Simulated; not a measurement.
MgTe:
```xyz
4
Lattice="4.5766 0.0000 0.0000 -2.2883 3.9635 0.0000 0.0000 0.0000 7.4560" Properties=species:S:1:pos:R:3 pbc="T T T"
Mg     2.2883     1.3212     0.0050
Mg     0.0000     2.6423     3.7331
Te     2.2883     1.3212     4.6565
Te     0.0000     2.6423     0.9285
```

Relaxed with r²SCAN. Independent-particle spectrum: no excitons, no local fields, no scissors shift; 0.1 eV broadening; ε₁ of the summed bands alone.

Question: Tabulate the dielectric function from r²SCAN in a plane-wave PAW code.

Answer: 

| E (eV) | ε₁ xx | ε₂ xx | ε₁ zz | ε₂ zz |
|---|---|---|---|---|
| 0.0 | 5.16 | 0.00 | 5.24 | 0.00 |
| 0.3 | 5.17 | 0.00 | 5.25 | 0.00 |
| 0.6 | 5.21 | 0.00 | 5.29 | 0.00 |
| 0.9 | 5.27 | 0.00 | 5.35 | 0.00 |
| 1.2 | 5.36 | 0.00 | 5.45 | 0.00 |
| 1.5 | 5.49 | 0.00 | 5.58 | 0.00 |
| 1.8 | 5.65 | 0.00 | 5.75 | 0.00 |
| 2.1 | 5.87 | 0.00 | 5.98 | 0.00 |
| 2.4 | 6.15 | 0.00 | 6.28 | 0.00 |
| 2.7 | 6.54 | 0.00 | 6.70 | 0.00 |
| 3.0 | 7.12 | 0.00 | 7.32 | 0.00 |
| 3.3 | 7.94 | 0.39 | 8.21 | 0.43 |
| 3.6 | 8.62 | 0.70 | 8.94 | 0.80 |
| 3.9 | 9.92 | 0.96 | 10.29 | 1.09 |
| 4.2 | 12.94 | 3.13 | 14.39 | 2.64 |
| 4.5 | 12.75 | 6.59 | 12.88 | 10.03 |
| 4.8 | 13.37 | 12.21 | 10.29 | 14.17 |
| 5.1 | 2.53 | 16.51 | 1.29 | 13.22 |
| 5.4 | 0.14 | 8.93 | 0.57 | 8.80 |
| 5.7 | 2.39 | 10.03 | 3.10 | 11.16 |
| 6.0 | 0.50 | 8.79 | -1.21 | 9.02 |
| 6.3 | -0.70 | 8.72 | -0.22 | 7.56 |
| 6.6 | -1.85 | 7.57 | -2.52 | 8.62 |
| 6.9 | -1.72 | 7.29 | -3.03 | 6.90 |
| 7.2 | -3.62 | 6.29 | -3.21 | 5.52 |
| 7.5 | -3.38 | 4.21 | -3.15 | 3.98 |
| 7.8 | -2.84 | 3.67 | -2.73 | 3.57 |
| 8.1 | -2.47 | 3.26 | -2.39 | 3.13 |
| 8.4 | -2.68 | 2.86 | -2.60 | 3.09 |
| 8.7 | -2.35 | 2.27 | -2.56 | 2.17 |
| 9.0 | -2.20 | 1.86 | -2.13 | 1.65 |
| 9.3 | -1.84 | 1.53 | -1.70 | 1.44 |
| 9.6 | -1.68 | 1.34 | -1.60 | 1.27 |
| 9.9 | -1.49 | 1.17 | -1.42 | 1.18 |
| 10.2 | -1.28 | 1.01 | -1.12 | 0.98 |
| 10.5 | -1.15 | 0.86 | -1.09 | 0.89 |
| 10.8 | -0.96 | 0.76 | -0.90 | 0.81 |
| 11.1 | -0.86 | 0.66 | -0.81 | 0.75 |
| 11.4 | -0.69 | 0.56 | -0.65 | 0.64 |
| 11.7 | -0.54 | 0.52 | -0.57 | 0.64 |
| 12.0 | -0.45 | 0.49 | -0.51 | 0.53 |

Question: From ε at 3.4 eV (xx: 8.13 + 0.52i), find n, k, the normal reflectivity and the absorption coefficient.

Answer: n = 2.85, k = 0.091, R = 23 %, α = 2kE/ħc = 31000 cm⁻¹.

With all bands, ε∞ without local fields is 5.22 (xx = yy), 5.30 (zz).

Space group P6_3mc (wurtzite). Symmetry was held in the r²SCAN relaxation; of distortions, only those at the zone centre were tested. Spin–orbit coupling is left out wherever it is not named.

Potentials: the later of the program's two PAW sets.
